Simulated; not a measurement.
**Relaxation: Ca2CuO3**

The input file (plane waves):

```yaml
crystal:
  lattice:
    - [0.015997, 0.00719, 3.199122]
    - [0.00304, -3.691765, -0.008337]
    - [5.941064, 1.837365, -1.565354]
  atoms:
    - { symbol: Ca, position: [0.702899, 0.132665, 0.306611] }
    - { symbol: Ca, position: [0.366785, 0.860247, 0.669822] }
    - { symbol: Cu, position: [0.009459, 0.486341, 0.01378], spin: 1.0 }
    - { symbol: O, position: [0.891766, 0.277389, 0.662292] }
    - { symbol: O, position: [0.21978, 0.664459, 0.352212] }
    - { symbol: O, position: [0.987539, 0.027016, 0.966257] }
kpoints:
  mp_grid: { grid: [6, 5, 3], shift: [0.0, 0.5, 0.0] }
magnetization:
  spin_polarized: true
scf:
  occupations: { method: fermi_dirac }
  lower_state_search: "off"
hamiltonian:
  pseudopotentials: { kind: paw }
  xc: pbe
  hubbard:
    projectors: all-electron-ortho-atomic
    sites: [{ species: Cu, l: d, u_eff: 5.51 }]
basis:
  ecutwfc: 420
  fft_grid_basis: typed
relax:
  max_steps: 60
  cell: { p_target: 20.0 }
output:
  forces: true
  stress: true
  eigenvalues: true
  populations: true
  elf: true
  write_potential: true
  volumetric_format: npy
  dos:
    e_range: [-12, 8]
    de: 0.05
    projected: { site_lists: { Ca: [Ca], Cu: [Cu], O: [O] } }
  write_density: true
  bader: false
checkpoint:
  read: saved_state
```

The command:

```bash
dft run input.yaml --threads 2 --pin off --max-ram 4096MiB --backend cpu --events-out ev --progress --plain --runs-dir out
```

Origin of the cell: a strained cell with displaced atoms, so it need not be a known compound.

The smearing width isn't typed, so it takes its default of 0.1 eV.

The saved state is a converged single point of the same cell. Its moments changed on the way.

Steps («new basis» is an SCF on plane waves selected anew at the same cell):

```json
{"step": "1", "ΔH (meV/atom)": "0.0", "max force component (eV/Å)": "7.709", "P (GPa)": "24.77", "volume (Å³)": "70.28", "SCF iterations": "10", "step was": "accepted"}
{"step": "2", "ΔH (meV/atom)": "-270.2", "max force component (eV/Å)": "4.171", "P (GPa)": "26.35", "volume (Å³)": "65.72", "SCF iterations": "109", "step was": "accepted"}
{"step": "3", "ΔH (meV/atom)": "-372.1", "max force component (eV/Å)": "0.378", "P (GPa)": "22.21", "volume (Å³)": "66.25", "SCF iterations": "12", "step was": "accepted"}
{"step": "4", "ΔH (meV/atom)": "-374.0", "max force component (eV/Å)": "0.137", "P (GPa)": "19.60", "volume (Å³)": "67.03", "SCF iterations": "11", "step was": "accepted"}
{"step": "5", "ΔH (meV/atom)": "-374.3", "max force component (eV/Å)": "0.004", "P (GPa)": "19.96", "volume (Å³)": "66.97", "SCF iterations": "9", "step was": "accepted"}
{"step": "6", "ΔH (meV/atom)": "-374.4", "max force component (eV/Å)": "0.002", "P (GPa)": "19.99", "volume (Å³)": "66.93", "SCF iterations": "6", "step was": "accepted"}
{"step": "7", "ΔH (meV/atom)": "-373.1", "max force component (eV/Å)": "0.002", "P (GPa)": "19.79", "volume (Å³)": "66.93", "SCF iterations": "10", "step was": "new basis"}
{"step": "8", "ΔH (meV/atom)": "-373.1", "max force component (eV/Å)": "0.002", "P (GPa)": "20.01", "volume (Å³)": "66.84", "SCF iterations": "7", "step was": "accepted"}
{"step": "9", "ΔH (meV/atom)": "-373.1", "max force component (eV/Å)": "0.002", "P (GPa)": "20.00", "volume (Å³)": "66.84", "SCF iterations": "7", "step was": "new basis"}
```

Step 1, with forces in eV/Å:

```xyz
6
Lattice="0.016 0.007 3.199 0.003 -3.692 -0.008 5.941 1.837 -1.565" Properties=species:S:1:pos:R:3:forces:R:3 pbc="T T T" step=1
Ca    1.833    0.079    1.768   -0.909   -0.387   -0.327
Ca    3.988   -1.942    0.118    5.198    1.128    0.130
Cu    0.083   -1.770    0.005   -0.254   -6.460    0.569
O     3.950    0.199    1.814   -0.064   -2.204   -0.401
O     2.098   -1.804    0.146   -5.045    0.214    0.036
O     5.756    1.683    1.646    1.073    7.709   -0.007
```

Step 2, with forces in eV/Å:

```xyz
6
Lattice="-0.002 -0.006 3.046 -0.027 -3.643 0.007 5.937 1.867 -1.531" Properties=species:S:1:pos:R:3:forces:R:3 pbc="T T T" step=2
Ca    1.738    0.018    1.620    0.019    0.192   -0.061
Ca    4.060   -1.820    0.085    1.332    0.633    0.088
Cu    0.036   -1.722    0.080   -0.966   -4.171    0.157
O     3.885    0.097    1.677    1.202   -0.598   -0.288
O     2.021   -1.799    0.128   -2.462    0.076   -0.057
O     5.826    1.838    1.559    0.875    3.869    0.161
```

Step 3, with forces in eV/Å:

```xyz
6
Lattice="0.004 -0.002 3.042 0.016 -3.672 0.002 5.921 1.812 -1.516" Properties=species:S:1:pos:R:3:forces:R:3 pbc="T T T" step=3
Ca    1.766    0.015    1.618   -0.326   -0.004    0.001
Ca    4.113   -1.833    0.103    0.378    0.020    0.013
Cu   -0.022   -1.813    0.096    0.049   -0.055    0.015
O     3.973    0.003    1.628   -0.124   -0.028   -0.021
O     1.913   -1.818    0.100    0.048    0.003   -0.006
O     5.898    1.831    1.622   -0.026    0.063   -0.002
```

Step 4, with forces in eV/Å:

```xyz
6
Lattice="0.001 0.000 3.048 -0.001 -3.714 0.000 5.920 1.859 -1.523" Properties=species:S:1:pos:R:3:forces:R:3 pbc="T T T" step=4
Ca    1.737    0.024    1.622    0.137    0.001    0.000
Ca    4.126   -1.832    0.100   -0.135    0.000    0.001
Cu   -0.029   -1.834    0.098    0.001   -0.002    0.001
O     3.959    0.025    1.624    0.052    0.000   -0.001
O     1.904   -1.834    0.098   -0.054    0.001    0.001
O     5.893    1.882    1.623   -0.002    0.001   -0.002
```

Step 7, with forces in eV/Å:

```xyz
6
Lattice="0.001 0.000 3.051 0.000 -3.703 0.000 5.925 1.851 -1.525" Properties=species:S:1:pos:R:3:forces:R:3 pbc="T T T" step=7
Ca    1.746    0.023    1.623   -0.001    0.000    0.000
Ca    4.123   -1.829    0.099    0.002    0.000    0.000
Cu   -0.029   -1.828    0.098    0.000    0.000    0.000
O     3.964    0.023    1.624   -0.001    0.000    0.000
O     1.905   -1.828    0.098    0.000    0.000    0.000
O     5.897    1.875    1.624   -0.001    0.000    0.000
```

Step 9, with forces in eV/Å:

```xyz
6
Lattice="0.000 0.000 3.047 0.000 -3.702 0.000 5.924 1.851 -1.524" Properties=species:S:1:pos:R:3:forces:R:3 pbc="T T T" step=9
Ca    1.745    0.023    1.621    0.002    0.000    0.000
Ca    4.122   -1.828    0.098   -0.001    0.000    0.000
Cu   -0.029   -1.828    0.098    0.000    0.000    0.000
O     3.963    0.023    1.621    0.001    0.000    0.000
O     1.904   -1.828    0.098   -0.001    0.000    0.000
O     5.896    1.874    1.621    0.000    0.000    0.000
```

```yaml
Enthalpy_lowered_by: 373.1 meV/atom
Volume_change: -4.89 %
Final_pressure: 20.00 GPa
Relaxation_steps_listed: 9
```

Caveats: the given cell is far from equilibrium, with atoms too close or a volume far off; the k mesh is coarse if the cell is a metal; the program can leave such a cell on a higher state.

Time: 9.7 min on 2 threads of Arm Neoverse N1 (shared host), peak memory 0.82 GiB, from a saved density.
